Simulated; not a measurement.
Sn:
```
CELL_PARAMETERS angstrom
      3.15879     0.00000     0.00000
     -1.57940     2.73559     0.00000
      0.00000     0.00000    26.00000
ATOMIC_POSITIONS crystal
  Sn 0.00000 0.00000 0.50000
```
The layer is periodic in x and y and isolated along z.

In-plane strain on the PBE-relaxed layer, atoms relaxed; PBE in a plane-wave PAW code. Strained cells keep their symmetry and size, so buckling under compression is not allowed; words on stability below refer to the unstrained layer.

```json
[
 {"strain x / y (%)": "-4 / -4", "ΔE (meV/atom)": "(withheld)", "tension xx (N/m)": "(withheld)", "tension yy (N/m)": "(withheld)", "work function (eV)": "(withheld)"},
 {"strain x / y (%)": "-2 / -2", "ΔE (meV/atom)": "12.4", "tension xx (N/m)": "-1.24", "tension yy (N/m)": "-1.24", "work function (eV)": "4.28"},
 {"strain x / y (%)": "-1 / 0", "ΔE (meV/atom)": "0.6", "tension xx (N/m)": "-0.23", "tension yy (N/m)": "-0.31", "work function (eV)": "4.27"},
 {"strain x / y (%)": "0 / 0", "ΔE (meV/atom)": "0.0", "tension xx (N/m)": "0.01", "tension yy (N/m)": "0.01", "work function (eV)": "4.27"},
 {"strain x / y (%)": "1 / 0", "ΔE (meV/atom)": "0.7", "tension xx (N/m)": "0.24", "tension yy (N/m)": "0.30", "work function (eV)": "4.27"},
 {"strain x / y (%)": "2 / 2", "ΔE (meV/atom)": "11.0", "tension xx (N/m)": "0.96", "tension yy (N/m)": "0.96", "work function (eV)": "4.26"},
 {"strain x / y (%)": "4 / 4", "ΔE (meV/atom)": "(withheld)", "tension xx (N/m)": "(withheld)", "tension yy (N/m)": "(withheld)", "work function (eV)": "(withheld)"}
]
```

### Question
Complete the blanks.

### Answer

- 4 / 4, ΔE (meV/atom): 40.9
- 4 / 4, tension xx (N/m): 1.70
- 4 / 4, tension yy (N/m): 1.70
- 4 / 4, work function (eV): 4.26
- -4 / -4, ΔE (meV/atom): 54.6
- -4 / -4, tension xx (N/m): -2.83
- -4 / -4, tension yy (N/m): -2.83
- -4 / -4, work function (eV): 4.27

Space group P6/mmm (flat triangular-type). The layer was typed in or built on a layer type; whether it exists free-standing was not checked. It is flat by the symmetry kept. Symmetry was held in the PBE relaxation; the rows at ±1 / 0 show a larger tension change along y than along the strained x, so C12 exceeds C11 and the flat triangular layer is elastically unstable against in-plane shear. Scalar-relativistic: spin–orbit coupling is off unless named, which matters more the heavier the elements.

Potentials: the later of the program's two PAW sets.
